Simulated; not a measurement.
The start is a relaxed ScF3 cell with every coordinate shifted by Gaussian noise of σ = 0.3 Å. The structure is fully relaxed (lattice and positions, P = 0) with PBEsol (plane waves to 420 eV, PAW, scalar-relativistic). The first steps use a coarse 6×6×6 k-mesh.

Input geometry:
```
ScF3
1.0
    4.02048     0.00000     0.00000
    0.00000     4.02048     0.00000
    0.00000     0.00000     4.02048
Sc F
1 3
Direct
  0.06813   0.95420   0.89723
  0.01004   0.97432   0.50422
  0.56781   0.98894   0.98011
  0.87688   0.46612   0.88596
```

How much energy is released per atom?

0.55 eV/atom.

Is the parent structure recovered?

It returns to the parent structure, Pm-3m (No. 221).

How do the shortest distances between atoms change?

The closest pairs of elements (up to four, under 3.6 Å), start → end: F–Sc 1.60 → 2.01 Å; F–F 2.32 → 2.84 Å.

Is the relaxed structure metallic? Give its gap.

6.26 eV, indirect (valence top at R, conduction bottom at Γ) (no spin-orbit coupling).

Relaxed structure:

```cif
data_F3Sc
_chemical_formula_sum 'Sc1 F3'
_space_group_name_H-M_alt 'Pm-3m'
_space_group_IT_number 221
_space_group_name_Hall '-P 4 2 3'
_cell_length_a 4.02045
_cell_length_b 4.02045
_cell_length_c 4.02045
_cell_angle_alpha 90.000
_cell_angle_beta 90.000
_cell_angle_gamma 90.000
loop_
_atom_site_label
_atom_site_type_symbol
_atom_site_symmetry_multiplicity
_atom_site_Wyckoff_symbol
_atom_site_fract_x
_atom_site_fract_y
_atom_site_fract_z
_atom_site_occupancy
Sc1 Sc 1 a 0.00000 0.00000 0.00000 1
F1 F 3 d 0.00000 0.00000 0.50000 1
```

Final values are on a 8×8×8 k-mesh of the relaxed cell. The start holds a very short contact (Sc–F 1.60 Å). No spin polarisation in the result.
